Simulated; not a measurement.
Input file for the program:

Input:
```yaml
crystal:
  lattice:
    - [4.5257981834, 0.0, 0.0]
    - [-2.2628990917, 3.9194561992, 0.0]
    - [0.0, 0.0, 14.526487198]
  atoms:
    - { symbol: K, position: [0.0, 0.0, 0.0] }
    - { symbol: K, position: [0.0, 0.0, 0.5] }
    - { symbol: K, position: [0.3333333333, 0.6666666667, 0.75] }
    - { symbol: K, position: [0.6666666667, 0.3333333333, 0.25] }
kpoints:
  mp_grid: { grid: [11, 11, 3] }
basis: { xc_grid: 2 }
hamiltonian:
  xc: lda
  pseudopotentials: { kind: paw }
scf:
  occupations: { method: gaussian, width: 0.1 }
relax:
  f_tol: 0.01
  max_steps: 60
  cell: { stress_tol: 0.004 }
output: { eigenvalues: true }
```

Output (shortened):

```
Pseudopotential: K, paw, valence charge 9
Functional definition: SPW92
Crystal: 4 atoms, lattice volume = 257.681 Å³
Basis set: ecut = 420 eV, 5035 PW (Γ), exchange–correlation on 64×64×200 points (8 copies of the dense FFT grid, shifted against one another)
Bands: 22, of which v1, the nominal top of the filled ones, is band 18 counted from 1 (17 counted from 0)
Symmetry: 24 space group operations
Space group: P63/mmc (ITA 194), of the structure as read, at distance tolerance 6.4e-5 Å
k-points: 32 of 363
SCF 1 converged in 6 iterations: F = -5985.004144 eV  dr2 = 5.22e-8
relax step   1: F+E_penalty+E_count = -5985.00414366 eV  Δ(F+E_penalty+E_count) = +0.000e0 eV  max|allowed force component| = 2.313e-18 eV/Å  Δτ_max = 0.0000 Å  P = -0.001 GPa  Ω = 257.681 Å³  (6 SCF iters, dr2 threshold 1.00e-7 eV, accepted)
Crystal: 4 atoms, lattice volume = 257.671 Å³
Basis set: ecut = 420 eV, 5047 PW (Γ), exchange–correlation on 64×64×200 points (8 copies of the dense FFT grid, shifted against one another)
SCF 2 converged in 3 iterations: F = -5985.004619 eV  dr2 = 7.65e-9
relax step   2: F+E_penalty+E_count = -5985.00461941 eV  Δ(F+E_penalty+E_count) = -4.758e-4 eV  max|allowed force component| = 9.613e-18 eV/Å  Δτ_max = 0.0000 Å  P = -0.001 GPa  Ω = 257.671 Å³  energy of the carried Pulay correction = +7.835e-8 eV  (3 SCF …
Crystal: 4 atoms, lattice volume = 257.252 Å³
Basis set: ecut = 420 eV, 5059 PW (Γ), exchange–correlation on 64×64×200 points (8 copies of the dense FFT grid, shifted against one another)
SCF 3 converged in 5 iterations: F = -5985.007075 eV  dr2 = 1.66e-9
relax step   3: F+E_penalty+E_count = -5985.00707471 eV  Δ(F+E_penalty+E_count) = -2.455e-3 eV  max|allowed force component| = 7.300e-18 eV/Å  Δτ_max = 0.0000 Å  P = +0.004 GPa  Ω = 257.252 Å³  energy of the carried Pulay correction = +4.622e-6 eV  (5 SCF …
Crystal: 4 atoms, lattice volume = 257.471 Å³
SCF 4 converged in 5 iterations: F = -5985.007385 eV  dr2 = 1.39e-9
relax step   4: F+E_penalty+E_count = -5985.00738470 eV  Δ(F+E_penalty+E_count) = -3.100e-4 eV  max|allowed force component| = 4.481e-18 eV/Å  Δτ_max = 0.0000 Å  P =  0.000 GPa  Ω = 257.471 Å³  energy of the carried Pulay correction = +2.092e-6 eV  (5 SCF …
Crystal: 4 atoms, lattice volume = 257.450 Å³
Basis set: ecut = 420 eV, 5023 PW (Γ), exchange–correlation on 64×64×200 points (8 copies of the dense FFT grid, shifted against one another)
SCF 5 converged in 5 iterations: F = -5985.007392 eV  dr2 = 1.02e-11
relax step   5: F+E_penalty+E_count = -5985.00739191 eV  Δ(F+E_penalty+E_count) = -7.218e-6 eV  max|allowed force component| = 4.626e-18 eV/Å  Δτ_max = 0.0000 Å  P = +0.000 GPa  Ω = 257.450 Å³  energy of the carried Pulay correction = +2.361e-6 eV  (5 SCF …
Crystal: 4 atoms, lattice volume = 257.453 Å³
SCF 6 converged in 6 iterations: F = -5985.007392 eV  dr2 = 5.85e-14
relax step   6: F+E_penalty+E_count = -5985.00739223 eV  Δ(F+E_penalty+E_count) = -3.180e-7 eV  max|allowed force component| = 2.313e-18 eV/Å  Δτ_max = 0.0000 Å  P = +0.000 GPa  Ω = 257.453 Å³  energy of the carried Pulay correction = +2.319e-6 eV  (6 SCF iters, accepted)
Crystal: 4 atoms, lattice volume = 257.453 Å³
Basis set: ecut = 420 eV, 5023 PW (Γ), exchange–correlation on 60×60×200 points (8 copies of the dense FFT grid, shifted against one another)
SCF 7 converged in 5 iterations: F = -5985.007410 eV  dr2 = 1.48e-13
relax step   7: F+E_penalty+E_count = -5985.00741028 eV  Δ(F+E_penalty+E_count) = -1.805e-5 eV  max|allowed force component| = 1.952e-18 eV/Å  Δτ_max = 0.0000 Å  P = +0.000 GPa  Ω = 257.453 Å³  stress off target by 1.17e-3 GPa  SCF on the basis re-selected at …
SCF converged after 5 iterations
Stability not checked: this state was not tested for a lower state beside it, because too few of the mixer's solves of this state at the end of the SCF gave a …
Free energy (F): -5985.007410 eV
Harris-Foulkes:  -5985.007410 eV  (|F-HF|=0.00e0)
Internal energy: -5984.988832 eV  (E = F + TS)
E sigma→0 (E₀):  -5984.998121 eV
Entropy (-TS):   -0.018578 eV (-4.645 meV/atom)
Fermi energy:    2.156560 eV
--- Per-component energies (eV) ---
  E_band       = -552.116720
  E_kinetic    = 1007.698059
  E_local      = -2903.511863  (includes V_loc(G=0)·N_el)
  E_nonlocal   = 63.184340
  E_hartree    = 1024.532157
  E_xc         = -525.812367
  E_vxc        = -646.155124  (∫ρ·V_xc dr)
  E_paw        = -2970.971106  (= ΣΔE_a)
  E_vpaw       = -122.396424  (= ΣTr[D̂ρ^β])
  E_aug_tail   = -0.000013  (compensation charges beyond the density's cutoff)
  E_ewald      = -1681.138039
  E_core_change = 1.030000  (= ΣΔE_core)
  E_smearing   = -0.018578  (= −TS)
  E_closure    =  0.000000  (closes the sum)
  Σ components = -5985.007410   (vs F -5985.007410, Δ=0.00e0)
--- Forces (eV/Å), atoms counted from 1 ---
  atom   1  K      0.00000000     0.00000000     0.00000000
  atom   2  K      0.00000000     0.00000000     0.00000000
  atom   3  K      0.00000000     0.00000000     0.00000000
  atom   4  K      0.00000000     0.00000000     0.00000000
  max |Σ_I F_I| component: 2.89e-19 eV/Å
--- Stress (GPa, compression-positive) ---
       -0.000009       0.000000       0.000000
        0.000000      -0.000009       0.000000
        0.000000       0.000000       0.001173
  P = ⅓ Tr σ = 0.0004 GPa (0.004 kbar)
--- Band table (eV; the first three rows and the last of 32) ---
  k-point 0: bands = ["-29.6552", "-29.6519", "-29.6515", "-29.6482", "-13.3918", "-13.3396", "-13.3389", "-13.2980", "-13.2980", "-13.2913", "-13.2913", "-13.2911", "-13.2911", "-13.2855", "-13.2844", "-13.2844", "-0.2289", "0.5494", "0.5498", "2.3513", "2.7365", "4.8502"]
  k-point 1: bands = ["-29.6547", "-29.6534", "-29.6499", "-29.6487", "-13.3849", "-13.3657", "-13.3125", "-13.2971", "-13.2971", "-13.2946", "-13.2946", "-13.2928", "-13.2878", "-13.2878", "-13.2853", "-13.2853", "-0.1392", "0.1251", "1.1109", "1.7733", "3.3482", "4.1145"]
  k-point 2: bands = ["-29.6546", "-29.6514", "-29.6511", "-29.6479", "-13.3889", "-13.3402", "-13.3396", "-13.3050", "-13.3002", "-13.2968", "-13.2966", "-13.2929", "-13.2928", "-13.2916", "-13.2864", "-13.2856", "-0.1307", "0.6414", "0.6417", "2.4546", "2.7756", "4.8620"]
  k-point 31: bands = ["-29.6461", "-29.6459", "-29.6455", "-29.6454", "-13.3743", "-13.3729", "-13.3667", "-13.3643", "-13.3523", "-13.3506", "-13.3444", "-13.3380", "-13.3203", "-13.3143", "-13.3109", "-13.3083", "2.8894", "2.8926", "3.0497", "3.0844", "3.4739", "3.5977"]
--- Relaxed structure (6 steps of the walk, 6 accepted, 1 SCFs on fresh bases) ---
  F+E_penalty+E_count = -5985.00741028 eV   max|allowed force component| = 1.952e-18 eV/Å   (the final SCF, on the basis selected at the relaxed cell)
  cell:  # Å, volume = 257.4534 Å³
    - [4.4738314649240145, 0.0, 0.0]
    - [-2.2369157324620073, 3.874451700874346, 0.0]
    - [0.0, 0.0, 14.852814564463893]
  atoms:
    - { symbol: K, position: [0.0, 0.0, 0.0] }
    - { symbol: K, position: [0.0, 0.0, 0.5000000000000001] }
    - { symbol: K, position: [0.33333333333333337, 0.6666666666666669, 0.7500000000000001] }
    - { symbol: K, position: [0.6666666666666667, 0.33333333333333337, 0.25000000000000006] }
```

Cost: about 50 core-seconds (a rough figure) on shared cores.

Space group P6_3/mmc (dhcp (α-La type)). The workflow started from a Materials Project entry (that database holds measured and hypothetical structures alike); the Crystallography Open Database copy checked does not list it. It is not the phase usual at ambient conditions (space group No. 229). Symmetry was held in the LDA relaxation; whether a distortion lowers the energy is not shown.

Potentials: the later of the program's two PAW sets.

The program is a plane-wave DFT code.
